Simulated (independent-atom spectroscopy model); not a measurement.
# Ion backscattering of V₂CrS₄

Material: V₂CrS₄, density 4.297 g/cm³ (from a DFT-relaxed cell). Calculated for a thin film: kinematic factor at the mean atomic weight, Rutherford cross section in the laboratory frame with L'Ecuyer screening, area = atoms × cross section. Energy loss, isotope splitting and nuclear resonances are left out, resolution is ideal, and atoms about as light as the ion give no peak.

Input settings:

```yaml
task: "rbs"
elements: ["V", "Cr", "S"]
counts: [2, 1, 4]
density: 4.297   # g/cm^3
ion: "Li"
ion_energy: 3.0   # MeV
scattering_angle: 165   # deg
```

Conditions: 3 MeV ⁷Li ions, scattering angle 165°.

```
energy (keV)  assignment  relative intensity  kinematic factor  cross section (b/sr)
        1251           S                91.5            0.4169                 0.312
        1739           V               100.0            0.5798                 0.681
        1759          Cr                54.5            0.5863                 0.743
```
